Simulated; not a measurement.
KF (CsCl type, Pm-3m) under volume change, HSE06 (plane waves, PAW), scaled uniformly.

| V (Å³/atom) | E − E(relaxed) (meV/atom) | P (GPa) | gap on the k-mesh (eV) |
|---|---|---|---|
| 15.196 | 18.8 | 4.38 | 9.40 |
| 15.697 | 7.9 | 2.66 | 9.11 |
| 16.198 | 1.9 | 1.23 | 8.85 |
| 16.699 | 0.0 | 0.02 | 8.60 |
| 17.200 | 1.6 | -0.99 | 8.38 |
| 17.701 | 6.0 | -1.84 | 8.17 |
| 18.202 | 12.9 | -2.55 | 7.97 |

**Question.** What does a third-order Birch–Murnaghan fit give for V₀, B₀ and B′?

**Answer.** V₀ = 16.71 Å³/atom, B₀ = 36.6 GPa, B′ = 4.9.

**Question.** How does the gap respond to pressure near equilibrium?

**Answer.** dE_g/d ln V ≈ -7.9 eV, so dE_g/dP = −(dE_g/d ln V)/B₀ ≈ 210 meV/GPa (for the gap sampled on this mesh).

The workflow started from a Materials Project entry (that database holds measured and hypothetical structures alike); the Crystallography Open Database copy checked does not list it. It is not the phase usual at ambient conditions (space group No. 225). Symmetry was held in the HSE06 relaxation; its stability against distortions is not shown here.

Potentials: the later of the program's two PAW sets.
